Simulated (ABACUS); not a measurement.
ABACUS run on Te2Mo (P1, 12 atoms in the cell; from Materials Project mp-602, changed as shown): self-consistent single point.

Level of theory: ABACUS with LDA (PW92), numerical atomic orbitals TZDP (confined pseudo-atomic orbitals with Gaussian additions; energy shift 0.01 Ry), PseudoDojo 0.4 standard norm-conserving LDA (tails mended) pseudopotentials.

The change in words: atoms moved at random. Reference geometry (P6_3/mmc):
```yaml
crystal:
  lattice:
    - [3.56565, 0.00000, 0.00000]
    - [0.00000, 6.17589, 0.00000]
    - [0.00000, 0.00000, 14.64778]
  atoms:
    - { symbol: Te, position: [0.00000, 0.33333, 0.62782] }
    - { symbol: Te, position: [0.50000, 0.16667, 0.37218] }
    - { symbol: Te, position: [0.50000, 0.16667, 0.12782] }
    - { symbol: Te, position: [0.00000, 0.33333, 0.87218] }
    - { symbol: Te, position: [0.50000, 0.83333, 0.62782] }
    - { symbol: Te, position: [0.00000, 0.66667, 0.37218] }
    - { symbol: Te, position: [0.00000, 0.66667, 0.12782] }
    - { symbol: Te, position: [0.50000, 0.83333, 0.87218] }
    - { symbol: Mo, position: [0.00000, 0.33333, 0.25000] }
    - { symbol: Mo, position: [0.50000, 0.16667, 0.75000] }
    - { symbol: Mo, position: [0.50000, 0.83333, 0.25000] }
    - { symbol: Mo, position: [0.00000, 0.66667, 0.75000] }
```

Reference input (self-consistent single point, DFT, LDA (PW92), numerical atomic orbitals TZDP (confined pseudo-atomic orbitals with Gaussian additions; energy shift 0.01 Ry), PseudoDojo 0.4 standard norm-conserving LDA (tails mended) pseudopotentials): basis = TZDP numerical atomic orbitals, energy shift 0.01 Ry; KPT = Gamma 6 4 2 0 0 0; basis_type = lcao; dft_functional = PWLDA; ecutwfc = 100 Ry; smearing_method = fd; smearing_sigma = 0.00367493 Ry; potentials = PseudoDojo 0.4 standard norm-conserving LDA (tails mended); symmetry = 1; ks_solver = genelpa; scf_nmax = 100; scf_thr = 1.0e-07. This run's input differs from it in these lines:

```diff
@@ -42,10 +42,10 @@
 8
-   0.0000000000    0.3333330000    0.6278200000 1 1 1
-   0.5000000000    0.1666670000    0.3721800000 1 1 1
-   0.5000000000    0.1666670000    0.1278200000 1 1 1
-   0.0000000000    0.3333330000    0.8721800000 1 1 1
-   0.5000000000    0.8333330000    0.6278200000 1 1 1
-   0.0000000000    0.6666670000    0.3721800000 1 1 1
-   0.0000000000    0.6666670000    0.1278200000 1 1 1
-   0.5000000000    0.8333330000    0.8721800000 1 1 1
+   0.0037570000    0.3370060000    0.6297780000 1 1 1
+   0.5085200000    0.1677340000    0.3735740000 1 1 1
+   0.4947270000    0.1744600000    0.1245550000 1 1 1
+  -0.0149710000    0.3381350000    0.8720510000 1 1 1
+   0.5083190000    0.8387920000    0.6314490000 1 1 1
+  -0.0146110000    0.6701270000    0.3748620000 1 1 1
+   0.0110360000    0.6670200000    0.1265150000 1 1 1
+   0.5082110000    0.8247970000    0.8714840000 1 1 1
 
@@ -54,6 +54,6 @@
 4
-   0.0000000000    0.3333330000    0.2500000000 1 1 1
-   0.5000000000    0.1666670000    0.7500000000 1 1 1
-   0.5000000000    0.8333330000    0.2500000000 1 1 1
-   0.0000000000    0.6666670000    0.7500000000 1 1 1
+   0.0107320000    0.3316880000    0.2509480000 1 1 1
+   0.5022230000    0.1566560000    0.7471910000 1 1 1
+   0.4914990000    0.8269430000    0.2473630000 1 1 1
+  -0.0094430000    0.6666410000    0.7502290000 1 1 1
 # file: KPT
```

Output (repeated stretches shortened):

```
 SELF-CONSISTENT
 -------------------------------------------

                  longest orb rcut (Bohr) = 8
   longest nonlocal projector rcut (Bohr) = 2.3
                     search radius (Bohr) = 20.6

                          real space grid = [ 45, 75, 180 ]

                                 init_chg = atomic

 LCAO ALGORITHM --------------- ION=   1  ELEC=   1--------------------------------

 Density error is 0.0469912480816
 E_KohnSham     -2235.7353185226     -30418.7395517527
 E_Fermi        0.8732856886         11.8816613474

 LCAO ALGORITHM --------------- ION=   1  ELEC=   2--------------------------------

   [... lines left out ...]

   [... 13 blocks of this kind left out ...]

 LCAO ALGORITHM --------------- ION=   1  ELEC=  16--------------------------------

 Density error is 1.91733862148e-07
 E_KohnSham     -2236.0243508435     -30422.6720382227
 E_Fermi        0.8497320073         11.5611970725

 LCAO ALGORITHM --------------- ION=   1  ELEC=  17--------------------------------

 Density error is 8.29019372466e-08
 E_KohnSham     -2236.0243508435     -30422.6720382227
 E_KS(sigma->0) -2236.0243483318     -30422.6720040491
 E_entropy(-TS) -0.0000050234        -0.0000683470
 E_Fermi        0.8497317014         11.5611929096
 charge density convergence is achieved
 final etot is -30422.672038 eV
 EFERMI = 11.56119291 eV

 STATE ENERGY(eV) AND OCCUPATIONS    NSPIN == 1
   [... 108 lines left out ...]

 TOTAL-FORCE (eV/Angstrom)
                       Te1        -0.0501666217        -0.2424217478        -0.2903221011
                       Te2        -0.0273941741        -0.2850694678        -0.5617606589
                       Te3         0.3320461537        -0.4186845928         0.7068165115
                       Te4         0.3253546259        -0.6460661794        -0.4206832859
                       Te5        -0.4175568775        -0.7350839052        -1.0092203119
                       Te6         0.2035777186        -0.1894897317        -0.7415580335
                       Te7        -0.4776579085        -0.2455707789         0.1207937686
   [... lines left out ...]

 TOTAL-STRESS (KBAR)
       -50.5952263021        -1.9946555647         5.3554305522
        -1.9946555647       -48.5562260919         7.6558050919
         5.3554305522         7.6558050919       -36.7787764934
 TOTAL-PRESSURE: -45.310076 KBAR

 --------------------------------------------
 !FINAL_ETOT_IS -30422.6720382226631045 eV
 --------------------------------------------
```

The run converged in 17 iterations. Against the reference run the free energy rises by 23.9 meV/atom, the pressure goes from -4.66 to -4.53 GPa, the largest force goes from 0.169 to 1.908 eV/Å and the gap on the mesh goes from 0.908 to 0.756 eV.

Spin-orbit coupling is left out, which matters for bands and gaps with elements this heavy. The atom-centred basis is finite, which shifts total energies, pressures, gaps and forces against plane waves. Forces above 1 eV/Å remain at this geometry, of which the finite basis can carry a part. The structure comes from a collection of computed structures, made at another level of theory; the collection holds predicted forms beside known ones.

Cost on one core: about 2.6 core-minutes (a rough figure).

The atomic orbitals were generated for these runs; they are not ABACUS's published sets and were checked against plane waves on a few crystals only.

“Tails mended”: in these copies of the files the far tail of each local potential was reset to the Coulomb form.
